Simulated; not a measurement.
An unnamed-code run. Input:

Unnamed-code input:
```yaml
crystal:
  lattice:
    - [2.821335155, 0.0, 0.0]
    - [-1.4106675775, 2.4433479168, 0.0]
    - [0.0, 0.0, 9.7744125037]
  atoms:
    - { symbol: Re, position: [0.3333333333, 0.6666666667, 0.6083677192] }
    - { symbol: Re, position: [0.6666666667, 0.3333333333, 0.3916322808] }
    - { symbol: Re, position: [0.6666666667, 0.3333333333, 0.1083677192] }
    - { symbol: Re, position: [0.3333333333, 0.6666666667, 0.8916322808] }
    - { symbol: C, position: [0.3333333333, 0.6666666667, 0.25] }
    - { symbol: C, position: [0.6666666667, 0.3333333333, 0.75] }
kpoints:
  mp_grid: { grid: [17, 17, 5] }
basis: { xc_grid: 2 }
hamiltonian:
  xc: lda
  pseudopotentials: { kind: paw }
scf:
  occupations: { method: gaussian, width: 0.05 }
relax:
  f_tol: 0.002
  max_steps: 60
  cell: { stress_tol: 0.03 }
output: { eigenvalues: true }
```

Output (shortened):

```
Relaxation: its limit of steps is 60 (relax.max_steps)
Pseudopotentials: kind: paw
Pseudopotential: Re, paw, valence charge 15
Pseudopotential: C, paw, valence charge 4
Functional definition: SPW92
Crystal: 6 atoms, lattice volume = 67.380 Å³
Basis set: ecut = 420 eV, 1329 PW (Γ), exchange–correlation on 40×40×144 points (8 copies of the dense FFT grid, shifted against one another)
Bands: 41, of which v1, the nominal top of the filled ones, is band 34 counted from 1 (33 counted from 0)
Symmetry: 24 space group operations
Space group: P63/mmc (ITA 194), of the structure as read, at distance tolerance 4.1e-5 Å
k-points: 99 of 1445
PAW frozen core: Re, regenerated for the run's functional, and the local potential with it
PAW frozen core: C, regenerated for the run's functional, and the local potential with it
Initial wavefunctions: pseudopotential atomic-orbital guess
Eigensolver: davidson
Functional: x = slater, c = lda
all-band conjugate gradients solve this SCF's bands
SCF 1 converged in 6 iterations: F = -42917.294222 eV  dr2 = 2.28e-9
relax step   1: F+E_penalty+E_count = -42917.29422196 eV  Δ(F+E_penalty+E_count) = +0.000e0 eV  max|allowed force component| = 2.789e-2 eV/Å  Δτ_max = 0.0000 Å  P = -0.005 GPa  Ω = 67.380 Å³  (6 SCF iters, dr2 threshold 1.00e-7 eV, accepted)
density extrapolation: transplant  |δρ|_rms = 4.772e-2 e/Å³  SAD shift = 3.953e-3 e/Å³
Crystal: 6 atoms, lattice volume = 67.391 Å³
Initial density: handed on by an earlier stage of this run
Initial wavefunctions: those handed on with the density
SCF 2 converged in 6 iterations: F = -42917.293990 eV  dr2 = 5.14e-10
relax step   2: F+E_penalty+E_count = -42917.29399028 eV  Δ(F+E_penalty+E_count) = +2.317e-4 eV  max|allowed force component| = 3.801e-2 eV/Å  Δτ_max = 0.0013 Å  P = -0.138 GPa  Ω = 67.391 Å³  energy of the carried Pulay correction = -2.056e-5 eV  (6 SCF …
density extrapolation: transplant  |δρ|_rms = 4.766e-2 e/Å³  SAD shift = 2.492e-3 e/Å³
Crystal: 6 atoms, lattice volume = 67.377 Å³
SCF 3 converged in 7 iterations: F = -42917.294292 eV  dr2 = 9.76e-13
relax step   3: F+E_penalty+E_count = -42917.29429230 eV  Δ(F+E_penalty+E_count) = -7.034e-5 eV  max|allowed force component| = 4.475e-4 eV/Å  Δτ_max = 0.0005 Å  P = -0.003 GPa  Ω = 67.377 Å³  energy of the carried Pulay correction = +4.514e-6 eV  (7 SCF iters, accepted)
Crystal: 6 atoms, lattice volume = 67.377 Å³
Initial wavefunctions: pseudopotential atomic-orbital guess (no wavefunctions were taken with the density)
SCF 4 converged in 7 iterations: F = -42917.294274 eV  dr2 = 8.99e-16
relax step   4: F+E_penalty+E_count = -42917.29427418 eV  Δ(F+E_penalty+E_count) = +1.811e-5 eV  max|allowed force component| = 4.465e-4 eV/Å  Δτ_max = 0.0000 Å  P = -0.003 GPa  Ω = 67.377 Å³  stress off target by 7.71e-3 GPa  SCF on the basis re-selected at …
SCF converged after 7 iterations
Stability not checked: this state was not tested for a lower state beside it, because too few of the mixer's solves of this state at the end of the SCF gave a …
Free energy (F): -42917.294274 eV
Harris-Foulkes:  -42917.294274 eV  (|F-HF|=2.91e-11)
Internal energy: -42917.292960 eV  (E = F + TS)
E sigma→0 (E₀):  -42917.293617 eV
Entropy (-TS):   -0.001314 eV (-0.219 meV/atom)
Fermi energy:    23.449792 eV
--- Per-component energies (eV) ---
  E_band       = -242.621338
  E_kinetic    = 2358.494088
  E_local      = -3200.382001  (includes V_loc(G=0)·N_el)
  E_nonlocal   = 266.592579
  E_hartree    = 1142.603638
  E_xc         = -1705.621977
  E_vxc        = -1345.905304  (∫ρ·V_xc dr)
  E_paw        = -33789.065996  (= ΣΔE_a)
  E_vpaw       = -606.627664  (= ΣTr[D̂ρ^β])
  E_aug_tail   = -0.000314  (compensation charges beyond the density's cutoff)
  E_ewald      = -7991.314948
  E_core_change = 1.401970  (= ΣΔE_core)
  E_smearing   = -0.001314  (= −TS)
  E_closure    =  0.000000  (closes the sum)
  Σ components = -42917.294274   (vs F -42917.294274, Δ=0.00e0)
--- Forces (eV/Å), atoms counted from 1 ---
  atom   1  Re     0.00000000     0.00000000     0.00044649
  atom   2  Re     0.00000000     0.00000000    -0.00044649
  atom   3  Re     0.00000000     0.00000000     0.00044649
  atom   4  Re     0.00000000     0.00000000    -0.00044649
  atom   5  C      0.00000000     0.00000000     0.00000000
  atom   6  C      0.00000000     0.00000000     0.00000000
  max |Σ_I F_I| component: 3.47e-17 eV/Å
--- Stress (GPa, compression-positive) ---
       -0.000346       0.000000       0.000000
        0.000000      -0.000346       0.000000
        0.000000       0.000000      -0.007711
  P = ⅓ Tr σ = -0.0028 GPa (-0.028 kbar)
  The stress holds the Pulay correction. Without it, at fixed plane waves, as pw.x and ABINIT print it: P = -0.2942 GPa
  The stress includes an estimate of the error left by incomplete SCF convergence (largest component 0.0000 GPa).
--- Band table (eV; the first three rows and the last of 99) ---
  k-point 0: bands = ["-56.9037", "-56.8841", "-56.8200", "-56.8001", "-19.4086", "-19.0609", "-18.6941", "-18.4561", "-18.4561", "-18.4238", "-18.4238", "-18.3282", "-18.3282", "-18.3164", "-18.2951", "-18.2951", "8.8980", "9.6478", "13.6652", "14.9087", …
  k-point 1: bands = ["-56.9021", "-56.8864", "-56.8176", "-56.8017", "-19.3864", "-19.1186", "-18.6336", "-18.4536", "-18.4536", "-18.4278", "-18.4278", "-18.3415", "-18.3242", "-18.3242", "-18.2977", "-18.2977", "8.9580", "9.5604", "13.7945", "14.7944", …
  k-point 2: bands = ["-56.8979", "-56.8920", "-56.8120", "-56.8060", "-19.3223", "-19.2257", "-18.5190", "-18.4466", "-18.4466", "-18.4369", "-18.4369", "-18.4131", "-18.3148", "-18.3148", "-18.3049", "-18.3049", "9.1240", "9.3517", "14.1168", "14.4951", …
  k-point 98: bands = ["-56.7981", "-56.7965", "-56.7783", "-56.7766", "-19.1466", "-19.1438", "-19.0858", "-19.0764", "-19.0090", "-18.9912", "-18.7706", "-18.7537", "-18.6721", "-18.6649", "-18.4614", "-18.4488", "11.8451", "11.8597", "15.7542", "15.9406", …
  band table: 41 of 41 bands, residual norms ≤ 1.0e-3 eV
--- Relaxed structure (3 steps of the walk, 2 accepted, 1 SCFs on fresh bases) ---
  F+E_penalty+E_count = -42917.29427418 eV   max|allowed force component| = 4.465e-4 eV/Å   (the final SCF, on the basis selected at the relaxed cell)
to start a new deck from the relaxed geometry:
  cell:  # Å, volume = 67.3775 Å³
    - [2.8207186337205146, 0.0, 0.0]
    - [-1.4103593168602573, 2.4428139937300988, 0.0]
    - [0.0, 0.0, 9.778325053452134]
  atoms:
    - { symbol: Re, position: [0.3333333333333333, 0.6666666666666666, 0.6084212009883114] }
    - { symbol: Re, position: [0.6666666666666666, 0.3333333333333333, 0.3915787990116886] }
    - { symbol: Re, position: [0.6666666666666666, 0.3333333333333333, 0.10842120098831143] }
    - { symbol: Re, position: [0.3333333333333333, 0.6666666666666666, 0.8915787990116888] }
    - { symbol: C, position: [0.3333333333333333, 0.6666666666666666, 0.25] }
    - { symbol: C, position: [0.6666666666666666, 0.3333333333333333, 0.7500000000000001] }
```

Cost: roughly 50 core-seconds on shared cores.

Space group P6_3/mmc. The workflow started from a Materials Project entry (that database holds measured and hypothetical structures alike); the Crystallography Open Database copy checked does not list it. Its standing as an ambient phase is unchecked. Symmetry was held in the LDA relaxation; whether a distortion lowers the energy is not shown. The run is not spin-polarised. Spin–orbit coupling is left out wherever it is not named.

Potentials: the later of the program's two PAW sets.

The unnamed code is a plane-wave DFT program.
